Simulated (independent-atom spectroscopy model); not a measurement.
X-ray reflectivity of IrO₂ / Sc / Al₂O₃

Simulated: specular X-ray reflectivity by Parratt recursion with Névot-Croce roughness and Henke factors; no beam divergence or background; θ is the grazing angle of incidence, not 2θ. Photon energy 8047.8 eV; layers from the top.

| layer | density (g/cm³) | thickness (nm) | roughness of its top (nm) |
| --- | --- | --- | --- |
| IrO₂ | 9.92 | 31.5 | 0.19 |
| Sc | 2.94 | 10.4 | 0.94 |
| Al₂O₃ | 3.95 | substrate | 0.48 |

(θ (°), log₁₀ R): (0.070, -0.01), (0.090, -0.02), (0.110, -0.02), (0.130, -0.02), (0.150, -0.03), (0.170, -0.03), (0.190, -0.04), (0.210, -0.04), (0.230, -0.05), (0.250, -0.05), (0.270, -0.06), (0.290, -0.07), (0.310, -0.08), (0.330, -0.09), (0.350, -0.11), (0.370, -0.14), (0.390, -0.21), (0.410, -0.37), (0.430, -0.68), (0.450, -0.71), (0.470, -0.91), (0.490, -1.28), (0.510, -1.28), (0.530, -1.16), (0.550, -1.26), (0.570, -1.59), (0.590, -1.93), (0.610, -1.68), (0.630, -1.51), (0.650, -1.60), (0.670, -1.94), (0.690, -2.36), (0.710, -2.12), (0.730, -1.89), (0.750, -1.90), (0.770, -2.10), (0.790, -2.41), (0.810, -2.52), (0.830, -2.39), (0.850, -2.30)

The reflectivity stays below one half from 0.41° on. Away from its ends the grid shows 4 minima deeper than 0.02 in log₁₀ R, and log₁₀ R is -2.3 at 0.85°.
